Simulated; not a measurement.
InSe in space group R3m (No. 160; In on 3a, In on 3a, Se on 3a, Se on 3a), plane-wave PAW PBE, all energies at zero smearing, with the estimated change up to a 700 eV cutoff added, with one set of potentials and settings (totals compare only within such a set). Cell of 4 atoms (2 In, 2 Se): -22135.955 eV.

```csv
element,reference phase,E (eV/atom)
In,"I4/mmm, 1 atoms in the cell",-5597.8481
Se,"P3_121, 3 atoms in the cell",-5469.0798
```

Formation energy per atom, worked out: (-22135.955 − 2×(-5597.8481) − 2×(-5469.0798))/4 = -0.525 eV/atom (-51 kJ per mol of atoms), at 0 K, without zero-point energy or fitted corrections.

The first step of the workflow began from a Materials Project structure, measured or hypothetical; the Crystallography Open Database files this formula in space group No. 160, but the cells were not matched. It is not the phase usual at ambient conditions (space group No. 194). The cell was relaxed with PBE under the symmetry of its start; its stability against distortions is not shown here. The volume lies over 15 % above that of the usual cell of this phase: another minimum, or an error of the functional. A crystal of weakly bound layers computed without a dispersion correction: the cell and the soft elastic constants depend strongly on that. The references are the lowest solids computed at this level, not always the standard phases.

Potentials: the later of the program's two PAW sets.
